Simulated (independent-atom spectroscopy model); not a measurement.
Computed as the mass-weighted sum of elemental attenuation coefficients from the Elam tables. Densities come from database cells, mostly DFT-relaxed, and some compounds are hypothetical. Photon energy 5 keV.

Q: Which material comes closest to a target of 0.0020 for narrow-beam half-value layer (mm)?
A. Er₃Pt₄ (15.342 g/cm³)
B. NbFeGe (8.392 g/cm³)
C. Ba₂YTlCo₂O₇ (6.683 g/cm³)
D. Dy₆FeSb₂ (8.889 g/cm³)
E. Ho₃Co (9.206 g/cm³)
F. ErB₁₂ (4.738 g/cm³)

A: E. The values are Er₃Pt₄ 0.000806; Dy₆FeSb₂ 0.00162; Ho₃Co 0.00194; NbFeGe 0.00249; Ba₂YTlCo₂O₇ 0.00302; ErB₁₂ 0.00586.
